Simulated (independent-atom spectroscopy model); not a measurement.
## Data sheet for SmGe₂Rh₂ from an independent-atom model

Density 9.496 g/cm³ (from a cell in the Crystallography Open Database); formula mass 501 g/mol; mass fractions Sm 30.0 %, Ge 29.0 %, Rh 41.1 %.

**Photoelectron survey.** Peak areas are calculated for a homogeneous solid (computed cross sections, dipole angular factors, TPP-2M paths, tabulated binding energies of the elements, no chemical shifts). The TPP-2M gap parameter is set to 0, which shortens the paths if the solid is an insulator. Listed are full shells bound by more than 14 eV, with kinetic energy above 150 eV and area above 1 % of the strongest (a doublet is listed only if both partners pass the cuts on binding and kinetic energy, and then whole if its stronger partner passes 1 %); Auger lines and the 2s levels of N, O and F are left out, and shallow levels are bands in real solids.

Conditions: photon energy 1253.6 eV, 45° between source and analyser.

```
binding energy (eV)  assignment  relative intensity
               21.3       Sm 5p                 4.2
               29.2    Ge 3d5/2                13.6
               29.8    Ge 3d3/2                 9.3
               37.4       Sm 5s                 1.4
               47.3    Rh 4p3/2                13.2
               50.5    Rh 4p1/2                 6.8
               81.4       Rh 4s                 5.8
              120.8    Ge 3p3/2                28.1
              124.9    Ge 3p1/2                14.5
              129.0       Sm 4d                54.9
              180.1       Ge 3s                12.1
              247.4    Sm 4p3/2                17.3
              265.6    Sm 4p1/2                 7.7
              307.2    Rh 3d5/2               100.0
              311.9    Rh 3d3/2                68.5
              347.2       Sm 4s                 6.0
              496.5    Rh 3p3/2                58.9
              521.3    Rh 3p1/2                28.6
              628.1       Rh 3s                17.6
```

**Photon attenuation.** Calculated by the mixture rule from the Elam, Ravel and Sieber tables (narrow beam).

```csv
hν (keV),μ/ρ (cm²/g),half-value layer (mm),photo (%),coherent (%),incoherent (%)
6.31,241.2,0.00303,98.4,1.6,0.0
30,21.78,0.0335,96.6,2.9,0.5
40,10.04,0.0727,94.7,4.1,1.1
48.3,10.69,0.0683,96.0,2.9,1.1
58.7,6.380,0.114,94.6,3.5,1.8
100,1.570,0.465,86.9,5.8,7.3
122.1,0.9494,0.769,81.5,6.7,11.8
140.5,0.6772,1.08,76.5,7.3,16.1
511,0.09297,7.85,16.2,4.7,79.1
661.7,0.07672,9.51,10.6,3.4,86.0
```

**X-ray fluorescence.** Calculated with the Sherman equation for a thick sample under monochromatic light: primary fluorescence only, ideal detector. Only a fixed set of main lines is modelled (Kα, Kβ; from Sc Lℓ, Lη, Lα, Lβ1-4,6,15, Lγ1-3; from Gd Mα and Mβ, which are rough), and Siegbahn partners within 80 eV are merged at their weighted mean. Lines under 1 keV or 0.3 % are left out.

Conditions: 17.479 keV photons, incidence 45°, take-off 45° from the surface.

| energy (keV) | assignment | relative intensity | depth (μm) |
| --- | --- | --- | --- |
| 2.696 | Rh Lα1,2 | 0.44 | 0.67 |
| 5.633 | Sm Lα1,2 | 5.5 | 2.0 |
| 6.196 | Sm Lβ4 | 0.75 | 2.5 |
| 6.206 | Sm Lβ1 | 4.2 | 2.5 |
| 6.317 | Sm Lβ3 | 1.1 | 2.6 |
| 6.587 | Sm Lβ2,15 | 1.3 | 2.9 |
| 7.183 | Sm Lγ1 | 0.74 | 2.6 |
| 7.482 | Sm Lγ2,3 | 0.44 | 2.5 |
| 9.876 | Ge Kα1,2 | 100.0 | 4.2 |
| 10.980 | Ge Kβ1,3 | 17.6 | 5.1 |
| 11.101 | Ge Kβ2 | 0.39 | 5.2 |

The depth is the 1/e sampling depth of each line in this geometry.
